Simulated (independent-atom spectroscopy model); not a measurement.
# Angle-resolved photoemission from 3 nm BN on Si

Calculated: angle-resolved photoelectron peak ratio of a uniform film on a substrate, with effective attenuation lengths from TPP-2M inelastic mean free paths (nominal band gaps) corrected for elastic scattering by the single-scattering albedo, Dirac-Hartree-Slater cross sections, magic-angle geometry in the dipole approximation. Angles are from the surface normal. Film BN (1.94 g/cm³) on Si (2.33 g/cm³), photon energy 9251.7 eV, peaks N 1s (film) and Si 1s (substrate).

Attenuation lengths: 17.3 nm for the film peak in the film, 14.8 nm for the substrate peak in the film and 12.1 nm in the substrate.

The ratio is R = R∞·[1 − exp(−d/(L_f cos θ))]/exp(−d/(L_s cos θ)), with L_f and L_s the first two lengths and R∞ = 0.07422 the ratio of the bulk signals, which holds the third.

```csv
emission angle (°),film/substrate ratio
0,0.0145
10,0.0148
20,0.0156
30,0.0171
40,0.0196
45,0.0216
50,0.0241
55,0.0276
```
